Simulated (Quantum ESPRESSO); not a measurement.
# Quadrupole interaction in Mg(AlC)2 (changed cell)

```
CELL_PARAMETERS angstrom
      3.35674     0.00000     0.00000
     -1.67837     2.90703     0.00000
      0.00000     0.00000     5.94019
ATOMIC_POSITIONS crystal
  Mg 0.00000 0.00000 0.00000
  Al 0.66667 0.33333 0.35005
  Al 0.33333 0.66667 0.64995
  C  0.33333 0.66667 0.26960
  C  0.66667 0.33333 0.73040
```
The cell was made here from a computed Materials Project entry: strained by +2 % along the unique axis and by -1 % across it, atoms relaxed (PBE without dispersion, pw.x of a modified build of Quantum ESPRESSO, symmetry kept). The parent is Mg(AlC)2 in P-3m1; whether this form has been observed was not checked. Stability against distortions was not tested.

Convention: |Vzz| is the largest principal value, η_Q = (Vxx − Vyy)/Vzz, |C_Q| = |eQVzz/h|. Cores are frozen. Against all-electron runs on small test molecules, this scheme's |Vzz| missed by −7 % on Al, +9 % on C. Mg had no test against all-electron runs.

Quadrupole moments taken as inputs (sizes, barn, from the tables of PySCF and pymatgen): ²⁵Mg 0.199, ²⁷Al 0.1466.

Task: What do the calculations give at each independent site (field gradients by PBE PAW (JTH datasets; density from pw.x of Quantum ESPRESSO, gradients reconstructed from it by a script), 20 Ha, k-mesh 8×8×4 through Γ)?

Result: 
```csv
site,site symmetry,Vzz (a.u.),η_Q,∣C_Q∣ (MHz)
Mg (atom 1),-3m,-0.040,0.00,1.86 (²⁵Mg)
"Al (atoms 2, 3)",3m,0.308,0.00,10.6 (²⁷Al)
"C (atoms 4, 5)",3m,0.147,0.00,–
```
